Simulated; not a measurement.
# What DFT gives for KHO₃

```xyz
5
Lattice="-2.6747 0.0000 2.6855 0.0000 -3.7287 0.0000 2.6747 0.0000 2.6855" Properties=species:S:1:pos:R:3 pbc="T T T"
H     0.0000    0.0000    0.0000
K     0.0000   -1.8644    2.7768
O     0.0000   -1.8644    0.1128
O     1.3587    0.0000    1.5307
O    -1.3587    0.0000    1.5307
```

Single point with PBE, no spin polarisation. Cutoff 420 eV, PAW datasets, 8×9×8 Γ-centred k mesh, fermi-dirac filling (width 0.1 eV).

**Forces.** The largest is on H1: 1.08 eV/Å, components (0.00, 0.00, -1.08). It makes 49° with the line to a nearest neighbour, O5 at 1.75 Å.
**Charges.** Bader charges in e: K +0.83, H +0.50, O -0.44. In the mean K gives up most and O takes most.
**Formation energy.** 0.77 eV an atom against the elements' usual phases (free molecules for gases, crystals otherwise, with no correction for O₂ or N₂), so at this geometry it isn't bound against them. Relaxing would lower it.
**Contacts.** H–O at 1.75 Å: least valence density 0.31 e/Å³ and ELF 0.39 there. K–O at 2.62 Å: least valence density 0.14 e/Å³ and ELF 0.05 there. Both are smooth PAW fields, read partly inside the augmentation spheres.
**At the Fermi level.** It is a metal, with about 6.9 states/eV a cell as the mean within 0.25 eV of the Fermi level, mostly O p (99 %).

Origin: a known structure type with other elements, at an estimated volume, so it need not be a known compound. Caveats: many states at the Fermi level without spin polarisation, so a magnetic state may lie lower.

Run time: the run behind this (5 atoms in its input) took 30 s of wall time on one thread (processor not recorded). The program was a development build.
